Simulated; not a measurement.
VN (rock salt, space group No. 225) at seven volumes, the unnamed program at the PBEsol level (PAW), scaled uniformly. One row is withheld.

| V (Å³/atom) | P (GPa) |
|---|---|
| 7.686 | 39.72 |
| 7.939 | 24.32 |
| 8.192 | 11.19 |
| 8.446 | 0.00 |
| 8.699 | ? |
| 8.953 | -17.66 |
| 9.206 | -24.58 |

**Question.** Fit the shown pressures and predict the withheld one.

**Answer.** P = (3/2)B₀(x^(7/2) − x^(5/2))[1 + (3/4)(B′ − 4)(x − 1)] with x = (V₀/V)^(2/3). Least squares on the six rows gives V₀ = 8.446 Å³/atom, B₀ = 343 GPa, B′ = 4.32. At V = 8.699, x = 0.9805 and P = -9.50 GPa. The run itself gave -9.53 GPa.

Space group Fm-3m (rock salt). Symmetry was held in the PBEsol relaxation. The workflow began spin-polarised and lost its moments.

Potentials: the later of the program's two PAW sets.
